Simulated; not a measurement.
W2CS2:
```yaml
crystal:
  lattice:
    - [3.04810, 0.00000, 0.00000]
    - [-1.52405, 2.63973, 0.00000]
    - [0.00000, 0.00000, 38.00000]
  atoms:
    - { symbol: S, position: [0.00000, 0.00000, 0.42233] }
    - { symbol: W, position: [0.66667, 0.33333, 0.46478] }
    - { symbol: C, position: [0.00000, 0.00000, 0.50000] }
    - { symbol: W, position: [0.33333, 0.66667, 0.53522] }
    - { symbol: S, position: [0.00000, 0.00000, 0.57767] }
```
The layer is periodic in x and y and isolated along z.

Relaxed with r²SCAN+D4. Special points in fractions of this cell's reciprocal vectors: Γ (0.000, 0.000, 0.000); M (0.500, 0.000, 0.000); K (0.333, 0.333, 0.000).

Task: List the band energies nearest the Fermi level at these points for r²SCAN+D4 in a plane-wave PAW code.

Result: In eV from the Fermi level; about four levels below and three above (degenerate sets whole), none deeper than 8.9 eV; points with the same levels are listed once.

| k | below | above |
|---|---|---|
| Γ | -1.85 -1.85 -1.49 -0.07 -0.07 | 1.73 2.65 2.65 |
| M | -2.66 -2.30 -1.60 -0.04 | 2.81 3.08 3.21 |
| K | -4.06 -3.22 -0.45 -0.45 | 1.97 1.97 3.53 3.53 |

Space group P-3m1 (M2XT2 MXene (hcp sites)-type). The layer was typed in or built on a layer type; whether it exists free-standing was not checked. The r²SCAN+D4 relaxation kept the symmetry of its start; whether a distortion lowers the energy is not shown. The run is not spin-polarised. It gives a metal: bands cross the Fermi level away from the listed points, so the space between the two columns is not a band gap. Spin–orbit coupling is left out wherever it is not named.

Potentials: the later of the program's two PAW sets.
